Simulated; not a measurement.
**LaHg: stiffness from a series of strains**

```yaml
crystal:
  lattice:
    - [3.83700, 0.00000, 0.00000]
    - [0.00000, 3.83700, 0.00000]
    - [0.00000, 0.00000, 3.83700]
  atoms:
    - { symbol: La, position: [0.50000, 0.50000, 0.50000] }
    - { symbol: Hg, position: [0.00000, 0.00000, 0.00000] }
```

Atom numbers follow the list: La1, Hg2.

The cell is COD entry 1523850, as deposited and not checked against the literature; nothing was relaxed.

Spin–orbit coupling is left out, though it moves levels of the heavy atoms by tenths of an eV or more.

These are results of DFT, LDA, all-electron LAPW, scalar-relativistic, not measurements.

Settings: a Γ-centred 11×11×11 k mesh, Fermi–Dirac smearing of 0.08 eV, basis error target 1 meV/atom, no spin polarisation.

The strain is applied along the Cartesian axes of the cell as listed (the other components stay zero). Fractional coordinates are held (clamped ions).

σ is the change of stress from the unstrained cell, whose pressure is -1.88 GPa (positive in compression); in σ tension is positive, so slopes are stress–strain coefficients at that pressure. In a metal the k mesh adds noise.

Only quantities that a quadratic follows smoothly over the whole series are listed; rougher ones are left out.

```tsv
εzz	σzz (GPa)	σxx (GPa)
-0.0200	-1.38	-1.04
0.0000	0.00	0.00
0.0100	0.65	0.48
0.0200	1.28	0.93
```

Problem. Fit the series and read off the stiffness at zero strain.

Solution. Least-squares fits y = p0 + p1 x + p2 x² to the rows give σzz (GPa): p1 = 66.5, p2 = -120; σxx (GPa): p1 = 49.3, p2 = -140. So C11 = 66 GPa and C12 = 49 GPa, which gives B = (C11 + 2 C12)/3 = 55 GPa.

Problem. One run, at εzz = -0.0100, is withheld. Predict its row.

Solution. The fits give -0.68, -0.51; the run gave -0.68, -0.51.

Timing: 5 timed runs behind this (inputs of 2 atoms) took 26 to 39 s of wall time each (median 38 s), on one thread of Arm Neoverse V2 or Intel Xeon Platinum 8375C (Ice Lake). Launch command: `dft run input.yaml --threads 1 --pin off --max-ram 3072MiB --backend cpu --events-out ev --progress --plain --runs-dir out`. The hosts were shared, so the times are rough. The program was a development build.
